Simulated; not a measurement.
One crystal and one scan (scan of one atom of the cell) at two levels, PBE (plane waves to 420 eV, PAW, scalar-relativistic) and r2SCAN (plane waves to 500 eV, PAW, scalar-relativistic), each from its own relaxed cell and on its own mesh.

The crystal is VO2 (rutile); one O atom of a 6-atom cell moves by s along Cartesian z, with its periodic images.

Energies are smeared free energies. Relaxed VO2 ends ferromagnetic. This is a high-temperature form of VO2. VO2 is run spin-polarised and with no Hubbard U. VO2 was relaxed with its symmetry unable to fall. Other magnetic orders were not checked, so this need not be the ground state. (PBE) Relaxed VO2 ends ferromagnetic. (r2SCAN) Relaxed VO2 ends ferromagnetic. With partly filled bands, energies and forces of such displacements shift with the k mesh and the smearing. Both scans cover s from -0.380 to 0.380 Å.

```csv
quantity,run 1,run 2
Lattice constant a (Å),4.540,4.584
Lattice constant c (Å),2.830,2.839
Relaxed volume (Å³/atom),9.72,9.94
Energy at s = 0.380 Å (meV/cell),507,495
Force along the line at s = -0.380 Å (eV/Å),3.221,3.036
Force constant k = d²E/ds² at s = 0 (finite differences) (eV/Å²),4.95,5.26
```

Which run is which level?

Run 2 is PBE, run 1 is r2SCAN. PBE gives the higher value for: lattice constant a; lattice constant c; relaxed volume; force constant k = d²E/ds² at s = 0. PBE gives the lower value for: energy at s = 0.380 Å; force along the line at s = -0.380 Å. Both give the same symmetry of the curve: even: the same for both signs. Neither level is exact: the differences show how much the result hangs on the functional.

(A displaced cell: forces are minus the slopes of the energy, force constants its curvatures, and phonons follow from these.)
